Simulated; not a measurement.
Input:

YSF (space group P4/nmm)

```cif
data_F2S2Y2
_chemical_formula_sum 'Y2 S2 F2'
_space_group_name_H-M_alt 'P4/nmm :1'
_space_group_IT_number 129
_space_group_name_Hall 'P 4ab 2ab -1ab'
_cell_length_a 3.77700
_cell_length_b 3.77700
_cell_length_c 6.82061
_cell_angle_alpha 90.000
_cell_angle_beta 90.000
_cell_angle_gamma 90.000
loop_
_space_group_symop_operation_xyz
  'x, y, z'
  '-y+1/2, x+1/2, z'
  '-x, -y, z'
  'y+1/2, -x+1/2, z'
  'x+1/2, -y+1/2, -z'
  '-y, -x, -z'
  '-x+1/2, y+1/2, -z'
  'y, x, -z'
  '-x+1/2, -y+1/2, -z'
  'y, -x, -z'
  'x+1/2, y+1/2, -z'
  '-y, x, -z'
  '-x, y, z'
  'y+1/2, x+1/2, z'
  'x, -y, z'
  '-y+1/2, -x+1/2, z'
loop_
_atom_site_label
_atom_site_type_symbol
_atom_site_symmetry_multiplicity
_atom_site_Wyckoff_symbol
_atom_site_fract_x
_atom_site_fract_y
_atom_site_fract_z
_atom_site_occupancy
Y1 Y 2 c 0.00000 0.50000 0.22697 1
S1 S 2 c 0.50000 0.00000 0.35432 1
F1 F 2 a 0.00000 0.00000 0.00000 1
```

E(V) scan at fixed shape, V₀ the volume above. The atoms relax within the cell's symmetry.

Computed with r2SCAN (plane waves to 500 eV, PAW, scalar-relativistic). k mesh 9×9×5 (Γ-centred), Fermi-Dirac smearing 0.05 eV. The energy includes the smearing's −TS. Stress and pressure are positive under compression. With the shape held, the modulus is that of even scaling; a crystal free to change shape is softer. This structure of YSF comes from the Materials Project and wasn't matched to a measured cell, so whether it has been observed is unchecked. YSF is run without spin polarisation. YSF was relaxed with its symmetry unable to fall. ΔE is measured from the relaxed starting cell.

The scan covers V/V₀ from 0.900 to 1.100 in 9 points.

Task: What is ΔE at V/V₀ = 0.900?

Result: 69.3 meV/atom.

Task: What is ΔE at V/V₀ = 1.100?

Result: 48.8 meV/atom.

Task: What pressure does the cell carry at V/V₀ = 0.900?

Result: 15.0 GPa.

(Under strain, the slope of the energy per volume gives the stress and its curvature an elastic modulus.)
